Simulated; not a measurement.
Input file for the program:

Input:
```yaml
crystal:
  lattice:
    - [2.2489543417, 1.2984343946, 18.3626965566]
    - [-2.2489543417, 1.2984343946, 18.3626965566]
    - [0.0, -2.5968687891, 18.3626965566]
  atoms:
    - { symbol: Cd, position: [0.0050108428, 0.0050108428, 0.0050108428] }
    - { symbol: Cd, position: [0.3950693947, 0.3950693947, 0.3950693947] }
    - { symbol: Cd, position: [0.7976628449, 0.7976628449, 0.7976628449] }
    - { symbol: Cd, position: [0.2000896857, 0.2000896857, 0.2000896857] }
    - { symbol: Cd, position: [0.6025321683, 0.6025321683, 0.6025321683] }
    - { symbol: Te, position: [0.446144315, 0.446144315, 0.446144315] }
    - { symbol: Te, position: [0.8484559903, 0.8484559903, 0.8484559903] }
    - { symbol: Te, position: [0.2508872621, 0.2508872621, 0.2508872621] }
    - { symbol: Te, position: [0.6532986158, 0.6532986158, 0.6532986158] }
    - { symbol: S, position: [0.0508148804, 0.0508148804, 0.0508148804] }
kpoints:
  mp_grid: { grid: [7, 7, 7] }
basis: { xc_grid: 2 }
hamiltonian:
  xc: pbesol
  pseudopotentials: { kind: paw }
scf:
  occupations: { method: gaussian, width: 0.01 }
relax:
  f_tol: 0.002
  max_steps: 60
  cell: { stress_tol: 0.008 }
output: { eigenvalues: true }
```

Output (shortened):

```
basis.fft_grid_basis auto: the FFT boxes are laid along the combinations [[1, 0, -1], [0, 1, -1], [0, 0, 1]] of the cell's own vectors, 4.498, 4.498 and 18.545 …
Pseudopotential: Cd, paw, valence charge 20
Pseudopotential: Te, paw, valence charge 16
Pseudopotential: S, paw, valence charge 6
Functional definition: PBEsol
Crystal: 10 atoms, lattice volume = 321.728 Å³
Basis set: ecut = 420 eV, 6277 PW (Γ), FFT grids on a1−a3, a2−a3, a3, exchange–correlation on 64×64×250 points (8 copies of the dense FFT grid, shifted against one another)
Bands: 102, of which v1, the nominal top of the filled ones, is band 85 counted from 1 (84 counted from 0)
Symmetry: 6 space group operations
Space group: R3m (ITA 160), of the structure as read, at distance tolerance 6.9e-5 Å
k-points: 44 of 343 (time reversal used)
SCF iter   1: F=—  HF=-69415.314744 eV  |F-HF|=—  |Δ(HF+E_count)|=         —  Δρ=4.12e-3  dr2=8.39e-2  ethr=1.77e-3  ⟨swp⟩=6.4  Hψ=16593  notcnv=0  defer=82
preconditioner: auto → Resta (q_TF=auto, 2.453 Å⁻¹)
SCF iter   2: F=—  HF=-69415.294397 eV  |F-HF|=—  |Δ(HF+E_count)|=   2.03e-2  Δρ=1.60e-3  dr2=1.43e-2  ethr=4.93e-5  ⟨swp⟩=2.6  Hψ=7489  notcnv=0  defer=477
SCF iter   3: F=—  HF=-69415.292078 eV  |F-HF|=—  |Δ(HF+E_count)|=   2.32e-3  Δρ=4.74e-4  dr2=1.45e-3  ethr=8.43e-6  ⟨swp⟩=2.7  Hψ=6781  notcnv=0  defer=477
SCF iter   4: F=—  HF=-69415.292481 eV  |F-HF|=—  |Δ(HF+E_count)|=   4.03e-4  Δρ=1.84e-4  dr2=2.87e-4  ethr=8.53e-7  ⟨swp⟩=2.6  Hψ=6666  notcnv=0  defer=477
SCF iter   5: F=—  HF=-69415.292627 eV  |F-HF|=—  |Δ(HF+E_count)|=   1.46e-4  Δρ=7.77e-5  dr2=3.50e-5  ethr=1.69e-7  ⟨swp⟩=2.0  Hψ=5954  notcnv=0  defer=477
SCF iter   6: F=—  HF=-69415.292817 eV  |F-HF|=—  |Δ(HF+E_count)|=   1.90e-4  Δρ=3.46e-5  dr2=5.60e-6  ethr=2.06e-8  ⟨swp⟩=2.0  Hψ=6136  notcnv=0  defer=477
SCF iter   7: F=—  HF=-69415.292819 eV  |F-HF|=—  |Δ(HF+E_count)|=   2.12e-6  Δρ=9.77e-6  dr2=2.91e-7  ethr=3.30e-9  ⟨swp⟩=2.0  Hψ=6931  notcnv=0  defer=477
SCF iter   8: F=-69415.292820 eV  HF=-69415.292820 eV  |F-HF|=1.33e-8  |Δ(HF+E_count)|=   8.29e-7  Δρ=3.03e-6  dr2=2.99e-8  ethr=5.88e-11  ⟨swp⟩=12.1  Hψ=22599  notcnv=0
SCF 1 converged in 8 iterations: F = -69415.292820 eV  dr2 = 2.99e-8
relax step   1: F+E_penalty+E_count = -69415.29281966 eV  Δ(F+E_penalty+E_count) = +0.000e0 eV  max|allowed force component| = 6.672e-3 eV/Å  Δτ_max = 0.0000 Å  P = -0.028 GPa  Ω = 321.728 Å³  (8 SCF iters, dr2 threshold 1.00e-7 eV, accepted)
Crystal: 10 atoms, lattice volume = 321.358 Å³
iter 1 solved again at ethr=3.94e-8 eV; its pass at ethr=3.10e-3 eV (dr2=6.70e-5 eV) is discarded
SCF iter   1: F=—  HF=-69415.292788 eV  |F-HF|=—  |Δ(HF+E_count)|=         —  Δρ=1.36e-4  dr2=6.10e-5  ethr=3.94e-8  ⟨swp⟩=3.0  Hψ=19458  notcnv=0
preconditioner: auto → Resta (q_TF=auto, 2.454 Å⁻¹)
SCF iter   2: F=—  HF=-69415.292833 eV  |F-HF|=—  |Δ(HF+E_count)|=   4.48e-5  Δρ=6.97e-5  dr2=1.11e-5  ethr=3.59e-8  ⟨swp⟩=2.0  Hψ=6879  notcnv=0
SCF iter   3: F=—  HF=-69415.292903 eV  |F-HF|=—  |Δ(HF+E_count)|=   6.98e-5  Δρ=1.97e-5  dr2=1.70e-6  ethr=6.55e-9  ⟨swp⟩=2.5  Hψ=6787  notcnv=0
SCF iter   4: F=—  HF=-69415.292903 eV  |F-HF|=—  |Δ(HF+E_count)|=   1.03e-7  Δρ=4.65e-6  dr2=1.54e-7  ethr=9.99e-10  ⟨swp⟩=2.0  Hψ=6858  notcnv=0
SCF iter   5: F=—  HF=-69415.292903 eV  |F-HF|=—  |Δ(HF+E_count)|=   1.87e-8  Δρ=1.86e-6  dr2=1.92e-8  ethr=9.08e-11  ⟨swp⟩=2.0  Hψ=6465  notcnv=0
SCF iter   6: F=-69415.292903 eV  HF=-69415.292903 eV  |F-HF|=7.86e-10  |Δ(HF+E_count)|=   1.36e-8  Δρ=7.18e-7  dr2=3.24e-9  ethr=1.96e-12  ⟨swp⟩=5.5  Hψ=15277  notcnv=0
SCF 2 converged in 6 iterations: F = -69415.292903 eV  dr2 = 3.24e-9
relax step   2: F+E_penalty+E_count = -69415.29290282 eV  Δ(F+E_penalty+E_count) = -8.316e-5 eV  max|allowed force component| = 1.220e-2 eV/Å  Δτ_max = 0.0051 Å  P = +0.017 GPa  Ω = 321.358 Å³  energy of the carried Pulay correction = +6.459e-5 eV  (6 SCF …
Crystal: 10 atoms, lattice volume = 321.495 Å³
iter 1 solved again at ethr=7.19e-9 eV; its pass at ethr=3.10e-3 eV (dr2=1.22e-5 eV) is discarded
SCF iter   1: F=—  HF=-69415.292885 eV  |F-HF|=—  |Δ(HF+E_count)|=         —  Δρ=6.62e-5  dr2=1.19e-5  ethr=7.19e-9  ⟨swp⟩=3.0  Hψ=18258  notcnv=0
preconditioner: auto → Resta (q_TF=auto, 2.453 Å⁻¹)
SCF iter   2: F=—  HF=-69415.292906 eV  |F-HF|=—  |Δ(HF+E_count)|=   2.08e-5  Δρ=3.34e-5  dr2=2.24e-6  ethr=7.00e-9  ⟨swp⟩=2.0  Hψ=6871  notcnv=0
SCF iter   3: F=—  HF=-69415.292905 eV  |F-HF|=—  |Δ(HF+E_count)|=   2.73e-7  Δρ=8.75e-6  dr2=2.77e-7  ethr=1.32e-9  ⟨swp⟩=2.3  Hψ=6586  notcnv=0
SCF iter   4: F=—  HF=-69415.292905 eV  |F-HF|=—  |Δ(HF+E_count)|=   5.25e-9  Δρ=2.06e-6  dr2=2.73e-8  ethr=1.63e-10  ⟨swp⟩=2.0  Hψ=6762  notcnv=0
SCF iter   5: F=-69415.292905 eV  HF=-69415.292905 eV  |F-HF|=1.09e-9  |Δ(HF+E_count)|=   2.21e-9  Δρ=7.36e-7  dr2=3.15e-9  ethr=5.47e-12  ⟨swp⟩=5.8  Hψ=15604  notcnv=0
SCF 3 converged in 5 iterations: F = -69415.292905 eV  dr2 = 3.15e-9
relax step   3: F+E_penalty+E_count = -69415.29290538 eV  Δ(F+E_penalty+E_count) = -2.565e-6 eV  max|allowed force component| = 5.167e-4 eV/Å  Δτ_max = 0.0026 Å  P = +0.000 GPa  Ω = 321.495 Å³  energy of the carried Pulay correction = +4.064e-5 eV  (5 SCF …
Crystal: 10 atoms, lattice volume = 321.495 Å³
iter 1 solved again at ethr=1.46e-7 eV; its pass at ethr=3.10e-3 eV (dr2=2.49e-4 eV) is discarded
SCF iter   1: F=—  HF=-69415.292716 eV  |F-HF|=—  |Δ(HF+E_count)|=         —  Δρ=1.40e-6  dr2=4.20e-9  ethr=1.46e-7  ⟨swp⟩=4.7  Hψ=30043  notcnv=0
preconditioner: auto → Resta (q_TF=auto, 2.453 Å⁻¹)
SCF iter   2: F=—  HF=-69415.292870 eV  |F-HF|=—  |Δ(HF+E_count)|=   1.54e-4  Δρ=7.72e-7  dr2=1.59e-9  ethr=2.47e-12  ⟨swp⟩=4.0  Hψ=12723  notcnv=0
SCF iter   3: F=—  HF=-69415.292870 eV  |F-HF|=—  |Δ(HF+E_count)|=  6.84e-10  Δρ=3.58e-7  dr2=5.90e-10  ethr=1.00e-12  ⟨swp⟩=3.0  Hψ=7600  notcnv=0
SCF iter   4: F=—  HF=-69415.292870 eV  |F-HF|=—  |Δ(HF+E_count)|=  5.97e-10  Δρ=1.35e-7  dr2=9.09e-11  ethr=1.00e-12  ⟨swp⟩=2.0  Hψ=5332  notcnv=0
SCF iter   5: F=—  HF=-69415.292870 eV  |F-HF|=—  |Δ(HF+E_count)|=  7.28e-11  Δρ=8.40e-8  dr2=1.93e-11  ethr=1.00e-12  ⟨swp⟩=1.3  Hψ=4502  notcnv=0
SCF iter   6: F=-69415.292870 eV  HF=-69415.292870 eV  |F-HF|=0.00e0  |Δ(HF+E_count)|=    0.00e0  Δρ=2.94e-8  dr2=2.24e-12  ethr=1.00e-12  ⟨swp⟩=5.0  Hψ=18927  notcnv=0
SCF 4 converged in 6 iterations: F = -69415.292870 eV  dr2 = 2.24e-12
relax step   4: F+E_penalty+E_count = -69415.29287034 eV  Δ(F+E_penalty+E_count) = +3.504e-5 eV  max|allowed force component| = 5.187e-4 eV/Å  Δτ_max = 0.0000 Å  P = +0.001 GPa  Ω = 321.495 Å³  stress off target by 1.50e-3 GPa  SCF on the basis re-selected at …
basis re-selected at this cell: Δ(F+E_penalty+E_count) = +3.504e-5 eV, ΔP = +0.000 GPa vs the last step
the relaxation is at rest under the 6 symmetry operations that the run kept from its start: a minimum is not shown …
SCF converged after 6 iterations
Stability not checked: this state was not tested for a lower state beside it, because too few of the mixer's solves of this state at the end of the SCF gave a …
Free energy (F): -69415.292870 eV
Harris-Foulkes:  -69415.292870 eV  (|F-HF|=0.00e0)
Internal energy: -69415.292870 eV  (E = F + TS)
E sigma→0 (E₀):  -69415.292870 eV
Fermi energy:    7.556568 eV
--- Per-component energies (eV) ---
  E_band       = -3680.767293
  E_kinetic    = 3353.612839
  E_local      = -25888.573985  (includes V_loc(G=0)·N_el)
  E_nonlocal   = -1019.222185
  E_hartree    = 12853.857244
  E_xc         = -1465.349556
  E_vxc        = -1607.320846  (∫ρ·V_xc dr)
  E_paw        = -38993.950862  (= ΣΔE_a)
  E_vpaw       = -4226.977061  (= ΣTr[D̂ρ^β])
  E_aug_tail   = -0.000703  (compensation charges beyond the density's cutoff)
  E_ewald      = -18258.936670
  E_core_change = 3.271009  (= ΣΔE_core)
  E_smearing   =  0.000000  (= −TS)
  E_closure    =  0.000000  (closes the sum)
  Σ components = -69415.292870   (vs F -69415.292870, Δ=0.00e0)
  [band-id]    e_kinetic+e_local+e_nonlocal+2·e_hartree+e_vxc+e_vpaw+e_augmentation_tail = -3680.767454   (vs E_band -3680.767293, Δ=-1.61e-4)
--- Forces (eV/Å), atoms counted from 1 ---
  atom   1  Cd     0.00000000     0.00000000     0.00030366
  atom   2  Cd     0.00000000     0.00000000    -0.00051875
  atom   3  Cd     0.00000000     0.00000000     0.00003873
  atom   4  Cd     0.00000000     0.00000000     0.00007667
  atom   5  Cd     0.00000000     0.00000000     0.00005102
  atom   6  Te     0.00000000     0.00000000     0.00030516
  atom   7  Te     0.00000000     0.00000000     0.00002476
  atom   8  Te     0.00000000     0.00000000    -0.00006611
  atom   9  Te     0.00000000     0.00000000    -0.00010785
  atom  10  S      0.00000000     0.00000000    -0.00010772
  max |Σ_I F_I| component: 4.38e-7 eV/Å
--- Stress (GPa, compression-positive) ---
        0.000006       0.000000       0.000000
        0.000000       0.000006       0.000000
        0.000000       0.000000       0.001503
  P = ⅓ Tr σ = 0.0005 GPa (0.005 kbar)
--- Band table (eV; the first three rows and the last of 44) ---
  k-point 0: bands = ["-94.6898", "-94.6340", "-94.6301", "-94.6206", "-94.5345", "-55.8111", "-55.7762", "-55.7762", "-55.7277", "-55.7267", "-55.7267", "-55.7236", "-55.7229", "-55.7229", "-55.7153", "-55.7127", "-55.7127", "-55.6395", "-55.6395", …
  k-point 1: bands = ["-94.6898", "-94.6340", "-94.6301", "-94.6206", "-94.5345", "-55.8111", "-55.7762", "-55.7762", "-55.7277", "-55.7267", "-55.7267", "-55.7236", "-55.7229", "-55.7229", "-55.7153", "-55.7127", "-55.7127", "-55.6395", "-55.6395", …
  k-point 2: bands = ["-94.6898", "-94.6340", "-94.6301", "-94.6206", "-94.5345", "-55.8111", "-55.7763", "-55.7762", "-55.7277", "-55.7268", "-55.7267", "-55.7236", "-55.7230", "-55.7229", "-55.7153", "-55.7127", "-55.7127", "-55.6396", "-55.6395", …
  k-point 43: bands = ["-94.6898", "-94.6340", "-94.6301", "-94.6206", "-94.5345", "-55.8111", "-55.7762", "-55.7762", "-55.7277", "-55.7267", "-55.7267", "-55.7236", "-55.7229", "-55.7229", "-55.7153", "-55.7127", "-55.7127", "-55.6395", "-55.6395", …
--- Relaxed structure (3 steps of the walk, 3 accepted, 1 SCFs on fresh bases) ---
  F+E_penalty+E_count = -69415.29287034 eV   max|allowed force component| = 5.187e-4 eV/Å   (the final SCF, on the basis selected at the relaxed cell)
  cell:  # Å, volume = 321.4952 Å³
    - [2.2479769119084256, 1.297870075239062, 18.365388279470096]
    - [-2.2479769119084256, 1.297870075239062, 18.365388279470096]
    - [0.0, -2.5957401504281186, 18.36538827947363]
  atoms:
    - { symbol: Cd, position: [0.005041035310772419, 0.005041035310772419, 0.00504103531077242] }
    - { symbol: Cd, position: [0.3950474855865175, 0.3950474855865175, 0.3950474855865176] }
    - { symbol: Cd, position: [0.797652033175382, 0.797652033175382, 0.7976520331753822] }
    - { symbol: Cd, position: [0.2000972773870462, 0.2000972773870462, 0.20009727738704622] }
    - { symbol: Cd, position: [0.6025603424148395, 0.6025603424148395, 0.6025603424148394] }
    - { symbol: Te, position: [0.4460982852642306, 0.4460982852642306, 0.44609828526423073] }
    - { symbol: Te, position: [0.8484359172141852, 0.8484359172141852, 0.8484359172141852] }
    - { symbol: Te, position: [0.2508844676123244, 0.2508844676123244, 0.2508844676123244] }
    - { symbol: Te, position: [0.6533165740533405, 0.6533165740533405, 0.6533165740533406] }
    - { symbol: S, position: [0.05083258198136099, 0.05083258198136099, 0.05083258198136099] }
```

Cost: about 10 core-minutes (a rough figure) on shared cores.

The workflow started from a Materials Project entry (that database holds measured and hypothetical structures alike); the Crystallography Open Database copy checked does not list it. Its standing as an ambient phase is unchecked. The PBEsol relaxation kept the symmetry of its start; its stability against distortions is not shown here. Scalar-relativistic: spin–orbit coupling is off unless named, which matters more the heavier the elements.

Potentials: the later of the program's two PAW sets.

The program is a plane-wave DFT code.
